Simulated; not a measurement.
C2H5OH on a (110) slab of SiC (F-43m (No. 216)), 5 planes, outer planes SiC (top) and SiC (bottom), 1 a cell of 53.5 Å², relaxed and still whole (its atoms last):

```xyz
49
Lattice="6.1500 0.0000 0.0000 0.0000 8.6974 0.0000 0.0000 0.0000 27.4591" Properties=species:S:1:pos:R:3 pbc="T T T"
Si    1.5375    6.5231    8.0000
Si    1.5375    2.1744    8.0000
Si    4.6125    6.5231    8.0000
Si    4.6125    2.1744    8.0000
C     3.0750    1.0872    8.0000
C     3.0750    5.4359    8.0000
C     0.0000    1.0872    8.0000
C     0.0000    5.4359    8.0000
Si    3.0750    4.3487    9.5375
Si    3.0750    0.0000    9.5375
Si    0.0000    4.3487    9.5375
Si    0.0000    0.0000    9.5375
C     4.6125    7.6102    9.5375
C     4.6125    3.2615    9.5375
C     1.5375    7.6102    9.5375
C     1.5375    3.2615    9.5375
Si    4.6125    2.1419   11.0605
Si    4.6118    6.4819   11.0534
Si    1.5376    2.1506   11.0773
Si    1.5373    6.4827   11.0539
C    -0.0009    5.4031   11.0947
C     0.0020    1.0676   11.0872
C     3.0746    5.4020   11.0976
C     3.0736    1.0668   11.0910
Si   -0.0008   -0.0063   12.6610
Si    0.0030    4.3276   12.6725
Si    3.0756   -0.0142   12.6608
Si    3.0702    4.3284   12.6831
C     1.5359    3.2564   12.6485
C     1.5357    7.6217   12.6054
C     4.6111    3.2618   12.6396
C     4.6145    7.6196   12.5992
Si    1.5405    6.3088   13.8923
Si    1.5307    1.9972   14.0360
Si    4.6120    6.3103   13.8896
Si    4.6087    1.8997   13.9024
C     3.0670    1.0567   14.1698
C     3.0779    5.4587   14.1800
C    -0.0017    1.0638   14.1701
C     0.0000    5.4559   14.1727
C     1.2864    4.1146   17.7029
C     0.6733    3.3159   16.5800
O     1.7496    2.8304   15.6959
H     0.4847    4.5237   18.3328
H     1.8697    4.9492   17.2928
H     1.9376    3.5015   18.3434
H     0.0953    2.4425   16.9116
H     0.0761    3.9602   15.9145
H     2.3342    2.1672   16.1296
```

Level of theory: DFT PBE+D3(BJ), scalar-relativistic, plane waves, PAW. Cutoff 420 eV; k points 3×2×1 on the computed 49-atom cell (Γ-centred); Gaussian smearing, width 0.05 eV; no spin polarisation. A dipole correction removes the field between periodic images along c.

It binds with 1.43 eV a molecule against the clean slab and the free molecule (no zero-point or thermal terms); its shortest contact is O–Si 1.87 Å. Take first-order desorption with no barrier to adsorption, no reaction on the face and an assumed prefactor of 10^13 s⁻¹.

Q: How long does a molecule stay at 300 K?

A: τ = ν⁻¹·exp(E/k_BT) with k_BT = 0.0259 eV: E/k_BT = 55.3, so τ ≈ 1×10^11 s. It doesn't desorb at this temperature.

Q: Where does its peak lie in a desorption experiment heated at 2 K/s?

A: The peak obeys E/(k_B·T_p²) = (ν/β)·exp(−E/k_BT_p). Solving gives T_p ≈ 518 K (E/k_BT_p = 32.0). An error of 0.1 eV in E moves it by about 36 K, and larger molecules have larger prefactors, which lowers it.

Q: Is this physisorption or chemisorption?

A: The tightest contact, O–Si 1.87 Å, is 1.06 times the sum of covalent radii, and deformation and lateral interaction add up to +0.23 eV. This is chemisorption.

The clean reference is an ideal cut relaxed in this small cell. Real faces with dangling bonds reconstruct or are passivated, and a lower clean face would weaken the binding, shorten τ and lower T_p.

The molecule may also break up before it leaves, which wasn't tried.

Wall times, where recorded: PBE+D3(BJ) cell relaxation (2 atoms), 2.2 s on 2 threads; PBE+D3(BJ) single point (3 runs, 9 to 49 atoms), 7.1 to 42 s each on 4 threads; PBE+D3(BJ) relaxation (5 runs, 9 to 49 atoms), 35 s to 24 min each on 4 threads. They ran on various AMD EPYC and Intel Xeon processors. Launch command of the longest: `dft run input.yaml --threads 4 --pin off --max-ram 10240MiB --backend cpu --events-out ev --progress --plain --runs-dir out`. The times give a sense of scale, and aren't a controlled comparison. The hosts were shared, so the times are rough. The program was a development build.
